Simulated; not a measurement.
CdSnN2:
```xyz
4
Lattice="1.6251 0.9382 5.5258 -1.6251 0.9382 5.5258 0.0000 -1.8765 5.5258" Properties=species:S:1:pos:R:3 pbc="T T T"
Cd     0.0000     0.0000     0.0000
Sn     0.0000     0.0000     8.2888
N      0.0000     0.0000    12.6189
N      0.0000     0.0000     3.9586
```

Relaxed with PBEsol. Special points in fractions of this cell's reciprocal vectors: Γ (0.000, 0.000, 0.000); T (0.500, 0.500, 0.500); H2 (0.814, 0.186, 0.500); H0 (0.500, -0.186, 0.186); L (0.500, 0.000, 0.000); S0 (0.343, -0.343, 0.000); S2 (0.657, 0.000, 0.343); F (0.500, 0.000, 0.500).

Task: List the band energies nearest the Fermi level at these points for the unnamed program at the PBEsol level (PAW).

Result: In eV from the Fermi level; about four levels below and three above (degenerate sets whole), none deeper than 8.9 eV; points with the same levels are listed once.

```csv
k,below,above
Γ,-1.13 -1.13 -0.29 -0.29 -0.19,3.14 6.59 8.06 8.06
T,-0.74 -0.74 -0.73 -0.73,2.39 3.14 6.05
H2,-4.18 -3.36 -1.39 -1.32,3.89 4.07 6.42
L,-2.51 -2.49 -2.35 -1.11,2.83 3.92 5.85
S0,-4.57 -3.31 -1.51 -1.27,3.64 4.80 5.95
F,-3.11 -2.85 -0.16 -0.14,0.88 2.96 6.64
```

Space group R-3m. The start of the workflow was typed in or built on a structure type; neither database checked (COD, Materials Project) lists it. Its standing as an ambient phase is unchecked. Symmetry was held in the PBEsol relaxation; of distortions, only those at the zone centre were tested. Its formation energy is positive at this level, so the cell may be metastable or incomplete. The cell has no gap on the k-mesh at this level: bands cross the Fermi level away from the points listed. The Fermi level of a semimetal is unsure by some 0.05 eV on such meshes. Spin–orbit coupling is left out wherever it is not named.

Potentials: the earlier of the program's two PAW sets. The files were generated under PBE; for other functionals the program regenerates the frozen cores, and for LDA and PBEsol the local potential too.
